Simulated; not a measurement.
# Two states of FeP

```xyz
4
Lattice="5.1202 2.5601 2.5601 2.5601 5.1202 2.5601 2.5601 2.5601 5.1202" Properties=species:S:1:pos:R:3 pbc="T T T"
Fe    0.0000    0.0000    0.0000
Fe    5.1202    5.1202    5.1202
P     2.5601    2.5601    2.5601
P     7.6804    7.6804    7.6804
```

Single point with r2SCAN, with U_eff = 6.07 eV on Fe d (all-electron-ortho-atomic projectors). Cutoff 500 eV, PAW datasets, 6×6×6 Γ-centred k mesh, fermi-dirac filling (width 0.1 eV).

State A: Fe1 up, Fe2 down (collinear spin). State B: Fe1 up, Fe2 up, P3 down, P4 down (collinear spin).

Compare the two self-consistent states.

State B is lower by 94.6 meV an atom at zero smearing.

```tsv
state	free energy (meV/atom)	largest moment in a small sphere (μB)	net moment (μB/cell)	gap on mesh (eV)	pressure (GPa)	largest force (eV/Å)
A	94.6	3.52	0.00	metal	-0.7	0.00
B	0.0	3.51	6.18	metal	1.1	0.21
```

Origin: a known structure type with other elements, at an estimated volume, so it need not be a known compound. Caveats: the k mesh is coarse if the cell is a metal.

Cost: of two timed runs behind this (inputs of 4 atoms), the shorter needed 3.6 min of wall time and the longer 7 min, on one thread (processor not recorded). The program was a development build.
